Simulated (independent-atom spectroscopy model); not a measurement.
Simulated ion backscattering from a thin film (Rutherford cross sections with L'Ecuyer screening, mean atomic weights, no energy loss or resonances); ideal resolution, and atoms about as light as the ion give no peak. Conditions: 2.3 MeV ⁴He ions, scattering angle 170°.

Question: Which composition gives this spectrum?

| energy (keV) | relative intensity |
| --- | --- |
| 1301 | 9.3 |
| 1791 | 41.1 |
| 2079 | 100.0 |

In this model the signal per atom, relative to the largest, is 0.0465 for the peak at 1301, 0.205 for the peak at 1791, 1.00 for the peak at 2079.

A. Gd₂Si₂Cu
B. GdSiCu
C. Gd₂Si₂Cu₃
D. GdSi₂Cu₂

Answer: D. Assignments: 1301 Si, 1791 Cu, 2079 Gd. Intensity over signal per atom gives Si 9.3/0.0465 ≈ 200, Cu 41.1/0.205 ≈ 200, Gd 100.0/1.00 ≈ 100, in the ratio 2 : 2 : 1.
